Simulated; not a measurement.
TaP4Si2:
```
CELL_PARAMETERS angstrom
      3.54033     0.00000     0.00000
     -1.77016     3.06601     0.00000
      0.00000     0.00000    45.00000
ATOMIC_POSITIONS crystal
  P  0.33333 0.66667 0.39553
  Si 0.66667 0.33333 0.41754
  P  0.66667 0.33333 0.46725
  Ta 0.00000 0.00000 0.50000
  P  0.66667 0.33333 0.53275
  Si 0.66667 0.33333 0.58246
  P  0.33333 0.66667 0.60447
```
Free-standing layer in the xy plane with vacuum along z and no interaction between images.

Relaxed with PBE.

Problem. Tabulate the total density of states from the unnamed program at the PBE level (PAW).

Solution. States/eV per cell of 7 atoms, means over 0.25 eV bins, energy of the bin centre from the Fermi level.

| E (eV) | total |
|---|---|
| -7.90 | 1.89 |
| -7.65 | 2.55 |
| -7.40 | 1.77 |
| -7.15 | 1.32 |
| -6.90 | 1.85 |
| -6.65 | 2.79 |
| -6.40 | 0.42 |
| -6.15 | 0.38 |
| -5.90 | 0.36 |
| -5.65 | 0.35 |
| -5.40 | 1.84 |
| -5.15 | 3.97 |
| -4.90 | 2.89 |
| -4.65 | 1.86 |
| -4.40 | 3.58 |
| -4.15 | 3.63 |
| -3.90 | 7.17 |
| -3.65 | 3.49 |
| -3.40 | 3.63 |
| -3.15 | 4.89 |
| -2.90 | 4.11 |
| -2.65 | 3.49 |
| -2.40 | 3.27 |
| -2.15 | 6.43 |
| -1.90 | 4.88 |
| -1.65 | 6.71 |
| -1.40 | 5.77 |
| -1.15 | 6.38 |
| -0.90 | 2.53 |
| -0.65 | 1.51 |
| -0.40 | 0.90 |
| -0.15 | 2.89 |
| 0.10 | 1.90 |
| 0.35 | 1.48 |
| 0.60 | 0.51 |
| 0.85 | 0.30 |
| 1.10 | 0.01 |
| 1.35 | 0.40 |
| 1.60 | 1.53 |
| 1.85 | 4.30 |
| 2.10 | 3.94 |
| 2.35 | 4.82 |
| 2.60 | 5.42 |
| 2.85 | 7.62 |
| 3.10 | 4.46 |
| 3.35 | 6.67 |
| 3.60 | 5.61 |
| 3.85 | 5.14 |
| 4.10 | 4.59 |
| 4.35 | 3.83 |
| 4.60 | 3.83 |
| 4.85 | 5.10 |

Space group P-6m2 (MA2Z4 (prismatic core, outer Z over the empty site)-type). The layer was typed in or built on a layer type; whether it exists free-standing was not checked. The PBE relaxation kept the symmetry of its start; its stability against distortions is not shown here. The workflow began spin-polarised and lost its moments. The cell computed holds one magnetic atom, so no antiferromagnetic order was within reach. Spin–orbit coupling is left out wherever it is not named.

Potentials: the later of the program's two PAW sets.
